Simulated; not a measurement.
## Notes on K$_{2}$SO$_{2}$

```xyz
5
Lattice="4.1019 0.0000 0.0000 -2.0509 3.5524 0.0000 0.0000 0.0000 7.2401" Properties=species:S:1:pos:R:3 pbc="T T T"
O    -0.0002    2.3684    4.4889
O     2.0512    1.1840    2.7512
S     0.0000    0.0000    0.0000
K    -0.0002    2.3684    2.0996
K     2.0512    1.1840    5.1405
```

Level: PBE, no spin polarisation; 420 eV; 10×10×5 Γ-centred mesh; fermi-dirac occupations (width 0.1 eV); the program, fixed geometry.

(1) What does the stress say?

(2) Is it stable against the elements?

(3) Metal or insulator?

(4) How is the charge shared?

Origin: a known structure type with other elements, at an estimated volume, so it need not be a known compound. Caveats: many states at the Fermi level without spin polarisation, so a magnetic state may lie lower; the Fermi level lies in a narrow band between gaps, which spin or distortion may split.

## Answers

(1) The pressure is 6.2 GPa (compression positive), so with the atoms held at these fractions the cell would first expand; the forces are large, so a full relaxation may end otherwise. The principal stresses 5.8, 5.8, 6.9 GPa differ, so its shape would change too.

(2) 0.36 eV an atom against the elements' usual phases (free molecules for gases, crystals otherwise, with no correction for O₂ or N₂), so at this geometry it isn't bound against them. Relaxing would lower it.

(3) It is a metal, with about 14 states/eV a cell as the mean within 0.25 eV of the Fermi level, mostly O p (62 %) and S p (36 %).

(4) Bader charges in e: K +0.79, S -0.36, O -0.61. In the mean K gives up most and O takes most.

Timing: the run behind this (5 atoms in its input) took 25 s on one thread (processor not recorded). The program was a development build.
